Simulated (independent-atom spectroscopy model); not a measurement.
Electron backscattering and penetration of NaCd₄As₃

Material: NaCd₄As₃, density 6.002 g/cm³ (from a cell in the Crystallography Open Database). Simulated by single-scattering Monte Carlo in a thick homogeneous target (6000 tracks per energy, so values carry statistical noise): Dirac partial-wave elastic cross sections of free atoms and continuous slowing down by the Joy-Luo formula, without straggling or secondary electrons. Tracks are followed down to 3 % of the beam energy or 100 eV, whichever is larger.

Beam tilt 45° from the normal.

```
beam (keV)  backscatter coefficient  mean exit energy / beam energy  depth holding 99 % of tracks (nm)  median deposition depth (nm)  radius holding 90 % of exits (nm)
         3                     0.44                            0.73                                 78                            20                                 44
        10                     0.46                            0.76                                490                           130                                280
        50                     0.47                            0.78                               6800                          1900                               3900
```

Run: 1.7 s of CPU time on 1 thread of Intel(R) Xeon(R) Processor @ 2.60GHz (shared host), peak memory 0.87 GiB.
